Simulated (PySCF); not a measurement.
# Data sheet of F2Si (SMILES F[Si]F)

```json
[
 {"quantity": "dipole moment", "value": "1.21 D", "level": "B3LYP/def2-TZVPD, PySCF", "conditions": "[1]"},
 {"quantity": "dipole moment", "value": "1.25 D", "level": "HF/def2-TZVPD, PySCF", "conditions": "[2]"},
 {"quantity": "dipole moment", "value": "1.27 D", "level": "M06-2X/def2-TZVPD, PySCF", "conditions": "[1]"},
 {"quantity": "dipole moment", "value": "1.08 D", "level": "PBE/def2-TZVPD, PySCF", "conditions": "[2]"},
 {"quantity": "highest occupied level", "value": "-8.22 eV", "level": "B3LYP/def2-TZVPD, PySCF", "conditions": "[1]"},
 {"quantity": "highest occupied level", "value": "-11.10 eV", "level": "HF/def2-TZVPD, PySCF", "conditions": "[2]"},
 {"quantity": "highest occupied level", "value": "-9.50 eV", "level": "M06-2X/def2-TZVPD, PySCF", "conditions": "[1]"},
 {"quantity": "highest occupied level", "value": "-7.21 eV", "level": "PBE/def2-TZVPD, PySCF", "conditions": "[2]"},
 {"quantity": "mean static polarisability", "value": "29.2 bohr³", "level": "B3LYP/def2-TZVPD, PySCF", "conditions": "[1]"},
 {"quantity": "mean static polarisability", "value": "27.4 bohr³", "level": "HF/def2-TZVPD, PySCF", "conditions": "[2]"},
 {"quantity": "mean static polarisability", "value": "28.2 bohr³", "level": "M06-2X/def2-TZVPD, PySCF", "conditions": "[1]"},
 {"quantity": "mean static polarisability", "value": "30.5 bohr³", "level": "PBE/def2-TZVPD, PySCF", "conditions": "[2]"},
 {"quantity": "orbital gap", "value": "5.77 eV", "level": "B3LYP/def2-TZVPD, PySCF", "conditions": "[1]"},
 {"quantity": "orbital gap", "value": "11.90 eV", "level": "HF/def2-TZVPD, PySCF", "conditions": "[2]"},
 {"quantity": "orbital gap", "value": "8.18 eV", "level": "M06-2X/def2-TZVPD, PySCF", "conditions": "[1]"},
 {"quantity": "orbital gap", "value": "4.12 eV", "level": "PBE/def2-TZVPD, PySCF", "conditions": "[2]"}
]
```

[1] gas phase, geometry r2SCAN-D4/def2-TZVP. [2] gas phase, geometry TPSSh-D3(BJ)/def2-TZVP.

Read each number with its level of theory.
